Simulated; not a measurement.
A: NbP (NbAs type, space group I4_1md), a = b = 3.3471 Å, c = 11.4268 Å, α = β = γ = 90.00°
B: SiO$_{2}$ (rutile), a = 4.236 Å, b = 4.236 Å, c = 2.690 Å, α = 90.00°, β = 90.00°, γ = 90.00°
C: Li$_{3}$N (Li3N type, space group P6/mmm), a = b = 3.6344 Å, c = 3.8645 Å, α = β = 90.00°, γ = 120.00°

Scan: energy against volume (even scaling of the relaxed cell, symmetry kept). All come from one method, each on a k mesh of its own. All were relaxed with their symmetry unable to fall. At this level the bands of NbP touch or barely overlap. NbP is run without spin polarisation. NbP was placed on the NbAs prototype, which is its known crystal structure.

Problem. Put the candidates in order of bulk modulus at fixed cell shape (fitted), lowest first, for PBE (plane waves to 420 eV, PAW, scalar-relativistic).

Solution. C (53.1 GPa), A (190 GPa), B (277 GPa)

(A scan under strain: stresses follow from slopes of the energy per volume, elastic moduli from its curvatures.)
